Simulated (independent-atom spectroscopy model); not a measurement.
Simulated without chemical shifts from Dirac-Slater cross sections, dipole angular factors and TPP-2M paths; analyser transmission is flat. The TPP-2M gap parameter is set to 0, which shortens the paths if the solid is an insulator. The tabulated P 2p energy lies about 5 eV above that of elemental phosphorus, near the values of phosphates. At this photon energy non-dipole terms are ignored and TPP-2M is extrapolated. Listed are full shells bound by more than 14 eV, with kinetic energy above 150 eV and area above 1 % of the strongest (a doublet is listed only if both partners pass the cuts on binding and kinetic energy, and then whole if its stronger partner passes 1 %); Auger lines and the 2s levels of N, O and F are left out, and shallow levels are bands in real solids. Conditions: photon energy 2984.3 eV, 60° between source and analyser; density 6.855 g/cm³.

Question: Which composition gives this spectrum?

| binding energy (eV) | relative intensity |
| --- | --- |
| 22.6 | 3.1 |
| 28.7 | 1.7 |
| 45.6 | 1.8 |
| 135.3 | 1.5 |
| 136.2 | 0.78 |
| 150.5 | 39.5 |
| 189.3 | 4.8 |
| 284.1 | 22.2 |
| 322.4 | 11.3 |
| 396.0 | 9.4 |
| 1241.1 | 100.0 |
| 1276.9 | 70.3 |
| 1611.0 | 57.9 |
| 1768.0 | 25.6 |
| 1968.0 | 16.2 |
| 2145.5 | 32.1 |

In this model the signal per atom, relative to the largest, is 1.00 for the peak at 1241.1, 0.321 for the peak at 2145.5.

A. TbP
B. Tb₂P
C. TbP₂
D. Tb₃P

Answer: A. Assignments: 22.6 Tb 5p3/2, 28.7 Tb 5p1/2, 45.6 Tb 5s, 135.3 P 2p3/2, 136.2 P 2p1/2, 150.5 Tb 4d, 189.3 P 2s, 284.1 Tb 4p3/2, 322.4 Tb 4p1/2, 396.0 Tb 4s, 1241.1 Tb 3d5/2, 1276.9 Tb 3d3/2, 1611.0 Tb 3p3/2, 1768.0 Tb 3p1/2, 1968.0 Tb 3s, 2145.5 P 1s. Intensity over signal per atom gives Tb 100.0/1.00 ≈ 100, P 32.1/0.321 ≈ 100, in the ratio 1 : 1.
